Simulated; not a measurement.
**In₃P: rattling a relaxed structure**

It was reached by relaxing an invented guess, and it needn't be the stable form of this composition.

Computed with DFT PBE, scalar-relativistic, plane waves, PAW. Settings: cutoff 420 eV, Γ-centred mesh 12×12×12 on the computed 4-atom cell, Gaussian smearing of 0.10 eV; no spin polarisation.

The cell below (4 atoms, space group R-3m (No. 166)) is relaxed within its symmetry.

```cif
data_structure
_symmetry_space_group_name_H-M 'P 1'
_symmetry_Int_Tables_number 1
_cell_length_a 7.9333
_cell_length_b 7.9333
_cell_length_c 7.9333
_cell_angle_alpha 28.752
_cell_angle_beta 28.752
_cell_angle_gamma 28.752
_cell_volume 102.15
loop_
_atom_site_label
_atom_site_type_symbol
_atom_site_fract_x
_atom_site_fract_y
_atom_site_fract_z
_atom_site_occupancy
In1 In 0.26564 0.26564 0.26564 1
In2 In 0.50000 0.50000 0.50000 1
In3 In 0.73436 0.73436 0.73436 1
P1 P 0.00000 0.00000 0.00000 1
```

For the test a repeat of it with 8 atoms (edges 3.94, 6.82, 7.93 Å) was strained at random (σ = 1.5 % a component), the atoms were moved at random (σ = 0.15 Å), and all was relaxed again on a coarse 6×4×6 mesh (in the run’s order of axes) with 0.20 eV smearing, with no symmetry imposed.

Problem. What happens?

Solution. It returns, within 1 meV/atom of the unmoved cell on that mesh and with the same symmetry when read at 0.1 Å (P-1 at 0.01 Å, so small strains and shifts remain). So it is stable against the distortions that fit this cell and that this random move excites. Modes that don't fit the cell aren't tested.

Wall time of the runs, where recorded: PBE single point (8 atoms), 14 s; PBE cell relaxation (2 runs, 4 to 8 atoms), 55 s to 2.9 min each. They ran on one thread of AMD EPYC 9R45 (Zen 5). Launch command: `dft run input.yaml --threads 1 --pin off --max-ram 2560MiB --backend cpu --events-out ev --progress --plain --runs-dir out`. This isn't a like-for-like benchmark. The hosts were shared, so the times are rough. The program was a development build.
